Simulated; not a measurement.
A run. Input:

Input:
```yaml
crystal:
  lattice:
    - [5.5659850718, 0.0, 0.0]
    - [0.0, 4.931552294, 0.0]
    - [0.0, 0.0, 11.9108275724]
  atoms:
    - { symbol: Nb, position: [0.606587318, 0.513934613, 0.5026702429] }
    - { symbol: Nb, position: [0.393412682, 0.486065387, 0.0026702429] }
    - { symbol: Nb, position: [0.893412682, 0.013934613, 0.0026702429] }
    - { symbol: Nb, position: [0.106587318, 0.986065387, 0.5026702429] }
    - { symbol: Sb, position: [0.9597032242, 0.4519637425, 0.2555767823] }
    - { symbol: Sb, position: [0.0402967758, 0.5480362575, 0.7555767823] }
    - { symbol: Sb, position: [0.5402967758, 0.9519637425, 0.7555767823] }
    - { symbol: Sb, position: [0.4597032242, 0.0480362575, 0.2555767823] }
    - { symbol: O, position: [0.8617156641, 0.2182472685, 0.5401349905] }
    - { symbol: O, position: [0.1382843359, 0.7817527315, 0.0401349905] }
    - { symbol: O, position: [0.6382843359, 0.7182472685, 0.0401349905] }
    - { symbol: O, position: [0.3617156641, 0.2817527315, 0.5401349905] }
    - { symbol: O, position: [0.6472807614, 0.3344907821, 0.3386462219] }
    - { symbol: O, position: [0.3527192386, 0.6655092179, 0.8386462219] }
    - { symbol: O, position: [0.8527192386, 0.8344907821, 0.8386462219] }
    - { symbol: O, position: [0.1472807614, 0.1655092179, 0.3386462219] }
    - { symbol: O, position: [0.8264260915, 0.1665084347, 0.1490726088] }
    - { symbol: O, position: [0.1735739085, 0.8334915653, 0.6490726088] }
    - { symbol: O, position: [0.6735739085, 0.6665084347, 0.6490726088] }
    - { symbol: O, position: [0.3264260915, 0.3334915653, 0.1490726088] }
    - { symbol: O, position: [0.5762733655, 0.2021776036, 0.9389991535] }
    - { symbol: O, position: [0.4237266345, 0.7978223964, 0.4389991535] }
    - { symbol: O, position: [0.9237266345, 0.7021776036, 0.4389991535] }
    - { symbol: O, position: [0.0762733655, 0.2978223964, 0.9389991535] }
kpoints:
  mp_grid: { grid: [5, 6, 3] }
  band_path:
    path:
      - [[0.0, 0.0, 0.0], [0.5, 0.0, 0.0], [0.5, 0.5, 0.0], [0.0, 0.5, 0.0], [0.0, 0.0, 0.0], [0.0, 0.0, 0.5], [0.5, 0.0, 0.5], [0.5, 0.5, 0.5], [0.0, 0.5, 0.5], [0.0, 0.0, 0.5]]  # Γ-X-S-Y-Γ-Z-U-R-T-Z
      - [[0.5, 0.0, 0.0], [0.5, 0.0, 0.5]]  # X-U
      - [[0.0, 0.5, 0.0], [0.0, 0.5, 0.5]]  # Y-T
      - [[0.5, 0.5, 0.0], [0.5, 0.5, 0.5]]  # S-R
      - [VBM, CBM]
    npoints: 5
hamiltonian:
  xc: r2scan
  pseudopotentials: { kind: paw }
scf:
  n_extra_bands: 40
  convergence: { dr2_threshold: 0.0000000001 }
  occupations: { method: fixed }
checkpoint: { write: static.run }
output:
  forces: true
  stress: true
  eigenvalues: true
  cutoff_correction: 700 eV
  dos:
    e_range: [-15.0, 12.0]
    de: 0.05
    nscf_kmesh: { grid: [8, 9, 4] }
    projected: { site_lists: { cell: [Nb, O, Sb] } }
```

Output (shortened):

```
Pseudopotential: Nb, paw, valence charge 13
Pseudopotential: Sb, paw, valence charge 15
Pseudopotential: O, paw, valence charge 6
Functional definition: r2SCAN
Crystal: 24 atoms, lattice volume = 326.940 Å³
Basis set: ecut = 500 eV, 8263 PW (Γ), exchange–correlation on 180×144×360 points (64 copies of the dense FFT grid, shifted against one another)
Bands: 144, of which v1, the nominal top of the filled ones, is band 104 counted from 1 (103 counted from 0)
Symmetry: 4 space group operations
Space group: Pna21 (ITA 33), of the structure as read, at distance tolerance 6.9e-5 Å
k-points: 24 of 90 (time reversal used)
SCF iter   1: F=—  HF=-53361.883702 eV  |F-HF|=—  |Δ(HF+E_count)|=         —  Δρ=1.54e-2  dr2=1.09e0  dr2_τ=1.43e0  ethr=1.77e-3  ⟨swp⟩=5.0  Hψ=11424  notcnv=0  defer=903
preconditioner: auto → Resta (q_TF=auto, 2.530 Å⁻¹)
SCF iter   2: F=—  HF=-53362.014882 eV  |F-HF|=—  |Δ(HF+E_count)|=   1.31e-1  Δρ=7.87e-3  dr2=9.13e-2  dr2_τ=6.82e-2  ethr=5.23e-4  ⟨swp⟩=2.0  Hψ=5397  notcnv=0  defer=878
SCF iter   3: F=—  HF=-53362.007551 eV  |F-HF|=—  |Δ(HF+E_count)|=   7.33e-3  Δρ=3.36e-3  dr2=2.32e-2  dr2_τ=1.95e-3  ethr=4.39e-5  ⟨swp⟩=2.0  Hψ=4177  notcnv=0  defer=911
SCF iter   4: F=—  HF=-53362.006658 eV  |F-HF|=—  |Δ(HF+E_count)|=   8.93e-4  Δρ=1.42e-3  dr2=4.81e-3  dr2_τ=5.50e-4  ethr=1.11e-5  ⟨swp⟩=2.0  Hψ=3772  notcnv=0  defer=912
SCF iter   5: F=—  HF=-53362.006205 eV  |F-HF|=—  |Δ(HF+E_count)|=   4.53e-4  Δρ=3.33e-4  dr2=2.77e-4  dr2_τ=5.51e-5  ethr=2.31e-6  ⟨swp⟩=2.0  Hψ=4280  notcnv=0  defer=912
SCF iter   6: F=—  HF=-53362.006234 eV  |F-HF|=—  |Δ(HF+E_count)|=   2.91e-5  Δρ=1.01e-4  dr2=3.58e-5  dr2_τ=3.22e-6  ethr=1.33e-7  ⟨swp⟩=2.0  Hψ=3980  notcnv=0  defer=814
SCF iter   7: F=—  HF=-53362.006246 eV  |F-HF|=—  |Δ(HF+E_count)|=   1.22e-5  Δρ=7.36e-5  dr2=1.51e-5  dr2_τ=2.10e-6  ethr=1.72e-8  ⟨swp⟩=2.0  Hψ=4095  notcnv=0  defer=814
SCF iter   8: F=—  HF=-53362.006227 eV  |F-HF|=—  |Δ(HF+E_count)|=   1.90e-5  Δρ=1.28e-5  dr2=5.37e-7  dr2_τ=5.57e-8  ethr=7.25e-9  ⟨swp⟩=2.0  Hψ=4398  notcnv=0  defer=814
SCF iter  13: F=-53362.006228 eV  HF=-53362.006228 eV  |F-HF|=2.91e-11  |Δ(HF+E_count)|=  4.37e-11  Δρ=1.25e-7  dr2=4.62e-11  dr2_τ=6.39e-12  ethr=1.00e-12  ⟨swp⟩=12.8  Hψ=19727  notcnv=0
SCF 1 converged in 13 iterations: F = -53362.006228 eV  dr2 = 4.62e-11
NSCF: frozen V_eff on 64 k-points
NSCF: frozen V_eff on 64 k-points
NSCF: frozen V_eff on 64 k-points
NSCF: frozen V_eff on 64 k-points
NSCF: frozen V_eff on 64 k-points
NSCF: frozen V_eff on 5 k-points
NSCF: frozen V_eff on 7 k-points
NSCF: frozen V_eff on 41 k-points
NSCF: frozen V_eff on 22 k-points
NSCF: frozen V_eff on 7 k-points
NSCF: frozen V_eff on 17 k-points
NSCF: frozen V_eff on 7 k-points
NSCF: frozen V_eff on 70 k-points
NSCF: frozen V_eff on 75 k-points
SCF converged after 13 iterations
Free energy (F): -53362.006228 eV
Harris-Foulkes:  -53362.006228 eV  (|F-HF|=2.91e-11)
Internal energy: -53362.006228 eV  (E = F + TS)
E sigma→0 (E₀):  -53362.006228 eV
Estimated correction to a cutoff of 700 eV: -0.081054 eV
Fermi energy:    8.294504 eV
--- Per-component energies (eV) ---
  E_band       = -1606.333565
  E_kinetic    = 5217.617411
  E_local      = -16231.944599  (includes V_loc(G=0)·N_el)
  E_nonlocal   = 2668.796158
  E_hartree    = 6316.434010
  E_xc         = -2362.819914
  E_vxc        = -3046.997807  (∫ρ·V_xc dr)
  E_paw        = -33322.104314  (= ΣΔE_a)
  E_vpaw       = -3041.451710  (= ΣTr[D̂ρ^β])
  E_aug_tail   = 0.016202  (compensation charges beyond the density's cutoff)
  E_vtau       = 194.762796  (kinetic-family band-sum trace: ∫τ·v_τ [+ j·A + Jᵃ·Aᵃ] dr)
  E_ewald      = -15648.744552
  E_core_change = 0.743370  (= ΣΔE_core)
  E_smearing   =  0.000000  (= −TS)
  E_closure    =  0.000000  (closes the sum)
  Σ components = -53362.006228   (vs F -53362.006228, Δ=0.00e0)
  [band-id]    e_kinetic+e_local+e_nonlocal+2·e_hartree+e_vxc+e_vpaw+e_augmentation_tail+e_vtau = -1606.333528   (vs E_band -1606.333565, Δ=3.63e-5)
--- Forces (eV/Å), atoms counted from 1 ---
  atom   1  Nb     0.00648941     0.00062677     0.00378040
  atom   2  Nb    -0.00648941    -0.00062677     0.00378040
  atom   3  Nb    -0.00648941     0.00062677     0.00378040
  atom   4  Nb     0.00648941    -0.00062677     0.00378040
  atom   5  Sb    -0.00076875    -0.00299621    -0.00106860
  atom   6  Sb     0.00076875     0.00299621    -0.00106860
  atom   7  Sb     0.00076875    -0.00299621    -0.00106860
  atom   8  Sb    -0.00076875     0.00299621    -0.00106860
  atom   9  O     -0.00234869     0.00586788     0.00117661
  atom  10  O      0.00234869    -0.00586788     0.00117661
  atom  11  O      0.00234869     0.00586788     0.00117661
  atom  12  O     -0.00234869    -0.00586788     0.00117661
  atom  13  O      0.00219267     0.00137438     0.00463073
  atom  14  O     -0.00219267    -0.00137438     0.00463073
  atom  15  O     -0.00219267     0.00137438     0.00463073
  atom  16  O      0.00219267    -0.00137438     0.00463073
  atom  17  O      0.00291539    -0.00108779    -0.00605665
  atom  18  O     -0.00291539     0.00108779    -0.00605665
  atom  19  O     -0.00291539    -0.00108779    -0.00605665
  atom  20  O      0.00291539     0.00108779    -0.00605665
  atom  21  O      0.00459887    -0.00243501    -0.00246923
  atom  22  O     -0.00459887     0.00243501    -0.00246923
  atom  23  O     -0.00459887    -0.00243501    -0.00246923
  atom  24  O      0.00459887     0.00243501    -0.00246923
  max |Σ_I F_I| component: 2.70e-5 eV/Å
--- Stress (GPa, compression-positive) ---
       -0.004895       0.000000       0.000000
        0.000000      -0.004558       0.000000
        0.000000       0.000000       0.008871
  P = ⅓ Tr σ = -0.0002 GPa (-0.002 kbar)
--- Band table (eV; the first three rows and the last of 24) ---
  k-point 0: bands = ["-48.4702", "-48.4702", "-48.4570", "-48.4570", "-24.0688", "-24.0688", "-24.0637", "-24.0636", "-23.9237", "-23.9230", "-23.9049", "-23.9043", "-23.8367", "-23.8366", "-23.8049", "-23.8048", "-20.9255", "-20.9233", "-20.8961", …
  k-point 1: bands = ["-48.4702", "-48.4702", "-48.4570", "-48.4570", "-24.0688", "-24.0688", "-24.0637", "-24.0637", "-23.9235", "-23.9231", "-23.9047", "-23.9044", "-23.8367", "-23.8366", "-23.8049", "-23.8048", "-20.9250", "-20.9239", "-20.8958", …
  k-point 2: bands = ["-48.4693", "-48.4693", "-48.4579", "-48.4579", "-24.0588", "-24.0587", "-24.0482", "-24.0481", "-23.9230", "-23.9224", "-23.9079", "-23.9074", "-23.8495", "-23.8495", "-23.8183", "-23.8183", "-20.9250", "-20.9231", "-20.8961", …
  k-point 23: bands = ["-48.4641", "-48.4641", "-48.4631", "-48.4631", "-24.0707", "-24.0707", "-24.0700", "-24.0700", "-23.9168", "-23.9168", "-23.9138", "-23.9138", "-23.8214", "-23.8214", "-23.8155", "-23.8155", "-20.9199", "-20.9197", "-20.9106", …
```

Cost: very roughly 40 core-minutes on shared cores.

Space group Pna2_1. The first step of the workflow began from a Materials Project structure, measured or hypothetical; the Crystallography Open Database files this formula in space group No. 33, but the cells were not matched. Its standing as an ambient phase is unchecked. The r²SCAN relaxation kept the symmetry of its start; its stability against distortions is not shown here. The run is not spin-polarised. Spin–orbit coupling is left out wherever it is not named.

Potentials: the later of the program's two PAW sets.

The program is a plane-wave DFT code.
